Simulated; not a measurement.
BaS:
```cif
data_Ba4S4
_chemical_formula_sum 'Ba4 S4'
_space_group_name_H-M_alt 'Fm-3m'
_space_group_IT_number 225
_space_group_name_Hall '-F 4 2 3'
_cell_length_a 6.42880
_cell_length_b 6.42880
_cell_length_c 6.42880
_cell_angle_alpha 90.000
_cell_angle_beta 90.000
_cell_angle_gamma 90.000
loop_
_atom_site_label
_atom_site_type_symbol
_atom_site_symmetry_multiplicity
_atom_site_Wyckoff_symbol
_atom_site_fract_x
_atom_site_fract_y
_atom_site_fract_z
_atom_site_occupancy
Ba1 Ba 4 a 0.00000 0.00000 0.00000 1
S1 S 4 b 0.50000 0.50000 0.50000 1
```
(The calculation used a cell of 2 atoms; values per cell refer to that cell.)

A property workflow with DFT-PBE with PAW potentials, all on one shared machine, so costs are rough. They are CPU times relative to one bare SCF run on the 8×8×8 mesh. The DOS used a denser 11×11×11 mesh.

| step | k-mesh, cutoff | relative cost |
|---|---|---|
| first relaxation (coarse mesh) | 7×7×7, 420 eV | ___ |
| final relaxation | 8×8×8, 420 eV | ___ |
| SCF, bands and DOS | 8×8×8, 420 eV | 7 |
| effective masses | 8×8×8, 420 eV | 2 |
| six volumes for the equation of state | 8×8×8, 420 eV | 6 |

Problem. Estimate the withheld costs.

Solution. 
- final relaxation, relative cost: 3
- first relaxation (coarse mesh), relative cost: 3

The PBE relaxation kept the symmetry of its start. Spin–orbit coupling is left out wherever it is not named.

Potentials: the later of the program's two PAW sets.
